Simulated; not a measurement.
hypothetical AlRu₂C (space group P6_3/mmc)

```yaml
crystal:
  lattice:
    - [2.86494, 0.00000, 0.00000]
    - [-1.43247, 2.48111, 0.00000]
    - [0.00000, 0.00000, 13.32087]
  atoms:
    - { symbol: Al, position: [0.66667, 0.33333, 0.25000] }
    - { symbol: Al, position: [0.33333, 0.66667, 0.75000] }
    - { symbol: Ru, position: [0.33333, 0.66667, 0.40451] }
    - { symbol: Ru, position: [0.66667, 0.33333, 0.59549] }
    - { symbol: Ru, position: [0.66667, 0.33333, 0.90451] }
    - { symbol: Ru, position: [0.33333, 0.66667, 0.09549] }
    - { symbol: C, position: [0.00000, 0.00000, 0.50000] }
    - { symbol: C, position: [0.00000, 0.00000, 0.00000] }
```

The slice is a (0001) plane (indices of the conventional cell) through the point (0.333, 0.667, 0.405) (fractional), spanned by u = [110] and v = [1 -1 0] in vectors of this cell: u (2.86 Å) and v (4.96 Å, at 90° to u). It covers one period; positions are fractions (u, v).

All values below come from PBEsol (plane waves to 420 eV, PAW, scalar-relativistic). k mesh 19×19×4. These are valence fields of a PAW run, semicore shells included where kept as valence: close to a nucleus they are smooth pseudo fields. AlRu2C is run without spin polarisation. AlRu2C was placed on the given prototype; in this space group it isn't among the measured cells at hand, so it is a hypothetical phase, unless it forms under other conditions. AlRu2C was relaxed with its symmetry unable to fall.

Question: Sketch the valence electron density on this plane as a map.

Answer: 
```
v \ u  0.00  0.14  0.29  0.43  0.57  0.71  0.86
-----  ----  ----  ----  ----  ----  ----  ----
0.92    0.9   0.7   0.0  -0.5  -0.5   0.0   0.7
0.83    0.2   0.0  -0.4  -0.6  -0.6  -0.4   0.0
0.75   -0.4  -0.5  -0.5  -0.5  -0.5  -0.5  -0.5
0.67   -0.5  -0.5  -0.2   0.1   0.1  -0.2  -0.5
0.58   -0.5  -0.3   0.4   0.9   0.9   0.4  -0.3
0.50   -0.5  -0.2   0.6   1.0   1.0   0.6  -0.2
0.42   -0.6  -0.3   0.4   0.9   0.9   0.4  -0.3
0.33   -0.6  -0.5  -0.2   0.1   0.1  -0.2  -0.5
0.25   -0.5  -0.5  -0.5  -0.5  -0.5  -0.5  -0.5
0.17    0.2   0.0  -0.4  -0.5  -0.5  -0.4   0.0
0.08    0.9   0.7   0.0  -0.5  -0.5   0.0   0.7
0.00    1.0   0.9   0.2  -0.4  -0.4   0.2   0.9
```

Values: log₁₀ of the valence density in e/Å³. The scale is logarithmic, as a density can span decades between atoms and voids.
